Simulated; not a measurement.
Monolayer SnH (capped honeycomb (chair)-type, P-3m1 in the vacuum cell, 4 atoms) under equal strain ε along x and y, atoms relaxed, plane-wave PAW r²SCAN+D4. The two Sn sit at different heights, and this buckling relaxes with strain. Strained cells keep their four atoms and symmetry, so ripples longer than the cell are not allowed; words on stability below refer to the unstrained layer.

```json
[
 {"ε (%)": "-4", "tension xx (N/m)": "-1.98", "gap on the k-mesh (eV)": "1.41"},
 {"ε (%)": "-2", "tension xx (N/m)": "?", "gap on the k-mesh (eV)": "?"},
 {"ε (%)": "0", "tension xx (N/m)": "-0.01", "gap on the k-mesh (eV)": "0.85"},
 {"ε (%)": "2", "tension xx (N/m)": "0.77", "gap on the k-mesh (eV)": "0.59"},
 {"ε (%)": "4", "tension xx (N/m)": "1.42", "gap on the k-mesh (eV)": "0.34"}
]
```

Question: Fit the shown tensions and predict the withheld one.

Answer: A parabola gives σ = -0.01 + 42.5ε + (-168)ε² N/m, whose slope estimates C11 + C12. At ε = -0.02 that is -0.93 N/m. The run itself gave -0.93 N/m.

Question: Do the same for the gap, with a straight line.

Answer: E_g = 0.86 + (-13.41)ε eV gives 1.13 eV. The run gave 1.13 eV.

The layer was typed in or built on a layer type; whether it exists free-standing was not checked. The cell was relaxed with r²SCAN+D4 under the symmetry of its start; its stability against distortions is not shown here. Scalar-relativistic: spin–orbit coupling is off unless named, which matters more the heavier the elements.

Potentials: the later of the program's two PAW sets.
